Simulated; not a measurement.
One crystal and one scan (scan of one atom of the cell) at two levels, r2SCAN (plane waves to 500 eV, PAW, scalar-relativistic) and PBE (plane waves to 420 eV, PAW, scalar-relativistic), each from its own relaxed cell and on its own mesh. The cell shown is that of r2SCAN.

Relaxed SnTe (rock salt):

```xyz
2
Lattice="0.0000 3.1856 3.1856 3.1856 0.0000 3.1856 3.1856 3.1856 0.0000" Properties=species:S:1:pos:R:3 pbc="T T T"
Te     0.0000     0.0000     0.0000
Sn     3.1856     3.1856     3.1856
```

Scan: atom 2 (Sn, nearest neighbour Te at 3.186 Å; its periodic images, 4.5 Å or more away, move with it) is displaced along Cartesian z, direction (0.000, 0.000, 1.000) in Cartesian axes, by s. The other atoms stay.

The energy includes the smearing's −TS. SnTe was relaxed with its symmetry unable to fall. Spin-orbit coupling is left out, though Te is heavy. The PAW data are the program's earlier set. Percentages come from the unrounded values. Both scans cover s from -0.320 to 0.320 Å.

Results of r2SCAN:

| Quantity | Value |
|---|---|
| Lattice constant a (Å) | 6.371 |
| Energy at s = 0.320 Å (meV/cell) | 23.3 |
| Force along the line at s = -0.320 Å (eV/Å) | 0.407 |
| Symmetry of the curve | even: the same for both signs |

What does PBE give for the same quantities?


```json
[
 {"quantity": "Lattice constant a (Å)", "PBE": "6.409", "r2SCAN − PBE": "-0.038 (-0.6 %)"},
 {"quantity": "Energy at s = 0.320 Å (meV/cell)", "PBE": "31.1", "r2SCAN − PBE": "-7.8 (-25 %)"},
 {"quantity": "Force along the line at s = -0.320 Å (eV/Å)", "PBE": "0.428", "r2SCAN − PBE": "-0.021 (-4.9 %)"}
]
```

r2SCAN gives the lower value for: lattice constant a; energy at s = 0.320 Å; force along the line at s = -0.320 Å. Both give the same symmetry of the curve: even: the same for both signs. Neither level is exact: the differences show how much the result hangs on the functional.

(A displaced cell: forces are minus the slopes of the energy, force constants its curvatures, and phonons follow from these.)
